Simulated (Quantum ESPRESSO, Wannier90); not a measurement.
# MoS₂ monolayer: Wannier90 run

```
MoS2
1.0
    3.18543     0.00000     0.00000
   -1.59271     2.75866     0.00000
    0.00000     0.00000    17.10325
Mo S
1 2
Cartesian
  0.00000   0.00000   0.00000
 -1.59271   0.91955  -1.55162
 -1.59271   0.91955   1.55162
```

Structure: Materials Project mp-1018809, symmetrised, not relaxed again. Computed values, not measurements, from PBEsol: Quantum ESPRESSO (norm-conserving PseudoDojo potentials, cutoff 64 Ry, no spin polarisation, no spin-orbit coupling) on a Γ-centred 12×12×1 mesh, then Wannier90. Density: 12×12×1 mesh, cold smearing 0.01 Ry. The layer is cut from the bulk entry, unrelaxed, and repeats every 17.1 Å along c.

The plane-wave run has 27 bands and 26 electrons a cell. On the energy scale of pw.x, whose zero is arbitrary, the valence-band maximum lies at -0.15 eV.

Input w.win, without the blocks of cell, atoms and k-points (144 lines):

```
num_bands = 21
num_wann = 11
exclude_bands = 1-6
num_iter = 800
conv_tol = 1.0e-6
conv_window = 4
dis_num_iter = 1000
dis_conv_tol = 1.0e-6
dis_froz_max = 2.93
write_hr = true
write_u_matrices = true
begin projections
Mo: d
S: p
end projections
mp_grid = 13 12 1
```

Problem. This input has a fault. Which, and what does the program do?

Solution. wannier90.x -pp stops with:
```
Error: Wrong number of lines in block kpoints
```
The product of the three numbers of mp_grid differs from the number of lines in the kpoints block. Mended as below, all else unchanged, the run goes through (Ω_I = 17.0 Å²) and follows the plane-wave bands to 0.5 meV rms (states up to 2.6 eV relative to the valence-band maximum).
```
mp_grid = 12 12 1
```
